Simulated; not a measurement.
Relaxed-ion elastic tensor of YB (rock salt, Fm-3m) in GPa (Voigt order), DFT-r²SCAN with PAW potentials; density 4.29 g/cm³, 19.32 Å³ per atom.

```
  180   43.7   43.7    0.0    0.0    0.0
 43.7    180   43.7    0.0    0.0    0.0
 43.7   43.7    180    0.0    0.0    0.0
  0.0    0.0    0.0  -23.1    0.0    0.0
  0.0    0.0    0.0    0.0  -23.1    0.0
  0.0    0.0    0.0    0.0    0.0  -23.1
```

### Question
Is the crystal mechanically stable?

### Answer
No: the smallest eigenvalue of C is -23.1 GPa.

The cell is a constructed one: a structure type filled with these elements; neither database checked (COD, Materials Project) lists it. Its standing as an ambient phase is unchecked. The cell was relaxed with r²SCAN under the symmetry of its start. At this level the phase is mechanically unstable. No spin polarisation was allowed. As this level gives no gap, shear constants depend on the k-mesh and smearing (Fermi–Dirac, 0.1 eV here).

Potentials: the earlier of the program's two PAW sets. The files were generated under PBE; for other functionals the program regenerates the frozen cores, and for LDA and PBEsol the local potential too.
